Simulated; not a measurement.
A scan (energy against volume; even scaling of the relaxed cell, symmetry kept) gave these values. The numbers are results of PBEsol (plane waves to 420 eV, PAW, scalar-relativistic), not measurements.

- Bulk modulus at fixed cell shape B₀ (third-order Birch-Murnaghan fit): 274 GPa
- Pressure derivative B₀′ (fit): 4.9
- Equilibrium volume of the fit: 10.09 Å³/atom

Q: Of these crystals, all scanned alike, which one is it?
(A) SrRuO₃ (space group I4/mcm)
(B) CoPtO₂ (space group R-3m)
(C) SiO₂ (space group I4/mmm)
(D) Sn (space group I4/mmm)

A: B, CoPtO₂ (space group R-3m). The others have, for the bulk modulus at fixed cell shape: Sn 38.3 GPa, SrRuO3 184 GPa, SiO2 132 GPa

All were relaxed with their symmetry unable to fall. CoPtO2 is run without spin polarisation and with no Hubbard U. Relaxed SrRuO3 ends ferromagnetic. Spin-orbit coupling is left out. SrRuO3 is run spin-polarised and with no Hubbard U. The relaxation of CoPtO2 began in P1 and ended in this group. This structure of Sn is hypothetical, made by putting tin on the sites of a known structure type; the measured ambient cells at hand have space group No. 141 or 227. This structure of CoPtO2 comes from the Materials Project and wasn't matched to a measured cell, so whether it has been observed is unchecked. This structure of SiO2 comes from the Materials Project and wasn't matched to a measured cell, so whether it has been observed is unchecked; the measured ambient cells at hand have space group No. 92 or 136 or 152 or 180. This structure of SrRuO3 comes from the Materials Project and wasn't matched to a measured cell, so whether it has been observed is unchecked; the measured ambient cells at hand have space group No. 62. Other magnetic orders were not checked, so this need not be the ground state. (This holds for the magnetic or f-shell members.) With the shape held, the modulus is that of even scaling; a crystal free to change shape is softer.

(A scan under strain: stresses follow from slopes of the energy per volume, elastic moduli from its curvatures.)
